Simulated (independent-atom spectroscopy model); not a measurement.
# Ion backscattering of Cs₂RbSbBr₆

Material: Cs₂RbSbBr₆, density 3.483 g/cm³ (from a DFT-relaxed cell). Simulated ion backscattering from a thin film (Rutherford cross sections with L'Ecuyer screening, mean atomic weights, no energy loss or resonances); ideal resolution, and atoms about as light as the ion give no peak.

Input settings:

```yaml
task: "rbs"
elements: ["Cs", "Rb", "Sb", "Br"]
counts: [2, 1, 1, 6]
density: 3.483   # g/cm^3
ion: "He"
ion_energy: 2.0   # MeV
scattering_angle: 165   # deg
```

Conditions: 2 MeV ⁴He ions, scattering angle 165°.

```
energy (keV)  assignment  relative intensity  kinematic factor  cross section (b/sr)
        1642          Br               100.0            0.8211                  1.63
        1663          Rb                18.6            0.8317                  1.82
        1757          Sb                35.4            0.8787                  3.45
        1777          Cs                82.2            0.8883                  4.01
```

Task: How do the shares of the listed intensity compare with the atomic fractions?

Result: Br: 42.3 % of the intensity, 60.0 % of the atoms; Cs: 34.8 % of the intensity, 20.0 % of the atoms; Sb: 15.0 % of the intensity, 10.0 % of the atoms; Rb: 7.9 % of the intensity, 10.0 % of the atoms. The Rutherford cross section grows roughly as Z².
